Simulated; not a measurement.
LiF in space group P6_3/mmc (No. 194; Li on 2d, F on 2c) at seven volumes, PBEsol (plane waves, PAW), shape and atoms relaxed at each. One row is withheld.

| V (Å³/atom) | P (GPa) | gap on the k-mesh (eV) |
|---|---|---|
| 8.591 | 6.77 | 8.08 |
| 8.874 | 4.15 | 7.90 |
| 9.157 | 1.92 | 7.74 |
| 9.440 | 0.00 | 7.59 |
| 9.724 | -1.64 | 7.44 |
| 10.007 | ? | ? |
| 10.290 | -4.24 | 7.18 |

**Question.** Fit the shown pressures and predict the withheld one.

**Answer.** Third-order Birch–Murnaghan: P = (3/2)B₀(x^(7/2) − x^(5/2))[1 + (3/4)(B′ − 4)(x − 1)] with x = (V₀/V)^(2/3). Least squares on the six rows gives V₀ = 9.441 Å³/atom, B₀ = 58.92 GPa, B′ = 4.18. At V = 10.007, x = 0.9619 and P = -3.04 GPa. The run itself gave -3.04 GPa.

**Question.** Do the same for the gap.

**Answer.** A parabola in y = ln(V/V₀) gives E_g = 7.59 + (-5.0)y + (3)y² eV; at y = 0.0582 that is 7.31 eV. The run gave 7.31 eV.

The start of the workflow was typed in or built on a structure type; neither database checked (COD, Materials Project) lists it. It is not the phase usual at ambient conditions (space group No. 225). The PBEsol relaxation kept the symmetry of its start; whether a distortion lowers the energy is not shown.

Potentials: the earlier of the program's two PAW sets. The files were generated under PBE; for other functionals the program regenerates the frozen cores, and for LDA and PBEsol the local potential too.
